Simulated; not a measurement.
**TbMg, first-principles data**

TbMg:
```
TbMg
1.0
    3.80831     0.00000     0.00000
    0.00000     3.80831     0.00000
    0.00000     0.00000     3.80831
Tb Mg
1 1
Direct
  0.50000   0.50000   0.50000
  0.00000   0.00000   0.00000
```
The run started spin-polarised and ended ferromagnetic.

Space group Pm-3m (No. 221), CsCl type; conventional cell a = 3.8083 Å, b = 3.8083 Å, c = 3.8083 Å, α = 90.00°, β = 90.00°, γ = 90.00°.

Method: r²SCAN (plane waves, PAW). Structure relaxed to zero pressure with the same functional. Other levels are named where they apply.

### Cell and energy

```json
{
  "volume_per_atom": "27.62 Å³",
  "density": "5.51 g/cm³"
}
```

### Electronic structure

```json
{
  "electronic_character": "metallic (no gap)",
  "Density of states at the Fermi level": "0.77 states/eV per atom (mean over ±0.08 eV)"
}
```

### Magnetism

```json
{
  "magnetic_order": "ferromagnetic",
  "net_moment": "3.41 μB per atom"
}
```

The first step of the workflow began from a Materials Project structure, measured or hypothetical; the Crystallography Open Database files this formula in space group No. 221, but the cells were not matched. Its standing as an ambient phase is unchecked. The cell was relaxed with r²SCAN under the symmetry of its start; its stability against distortions is not shown here. Magnetic state: ferromagnetic, the only order run, not a proven ground state. The cell computed holds one magnetic atom, so no antiferromagnetic order was within reach. The 4f shell is in the valence, and the state reached may lie above the lowest one. Other orbital occupations within this spin state were not tried. No Hubbard U is applied. Scalar-relativistic: spin–orbit coupling is off unless named, which matters more the heavier the elements.

Potentials: the later of the program's two PAW sets.
